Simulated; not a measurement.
Zr2AlC in space group P6_3/mmc (No. 194; Zr on 4f, Al on 2d, C on 2a) at seven volumes, the unnamed program at the PBEsol level (PAW), shape and atoms relaxed at each. One row is withheld.

```json
[
 {"V (Å³/atom)": "15.476", "P (GPa)": "?"},
 {"V (Å³/atom)": "15.986", "P (GPa)": "9.30"},
 {"V (Å³/atom)": "16.496", "P (GPa)": "4.29"},
 {"V (Å³/atom)": "17.006", "P (GPa)": "0.00"},
 {"V (Å³/atom)": "17.516", "P (GPa)": "-3.66"},
 {"V (Å³/atom)": "18.026", "P (GPa)": "-6.77"},
 {"V (Å³/atom)": "18.537", "P (GPa)": "-9.41"}
]
```

**Question.** Fit the shown pressures and predict the withheld one.

**Answer.** Third-order Birch–Murnaghan: P = (3/2)B₀(x^(7/2) − x^(5/2))[1 + (3/4)(B′ − 4)(x − 1)] with x = (V₀/V)^(2/3). Least squares on the six rows gives V₀ = 17.006 Å³/atom, B₀ = 131.6 GPa, B′ = 4.34. At V = 15.476, x = 1.0649 and P = 15.23 GPa. The run itself gave 15.14 GPa.

The workflow started from a Materials Project entry (that database holds measured and hypothetical structures alike); the Crystallography Open Database copy checked does not list it. Its standing as an ambient phase is unchecked. Symmetry was held in the PBEsol relaxation; whether a distortion lowers the energy is not shown. The run is not spin-polarised.

Potentials: the later of the program's two PAW sets.
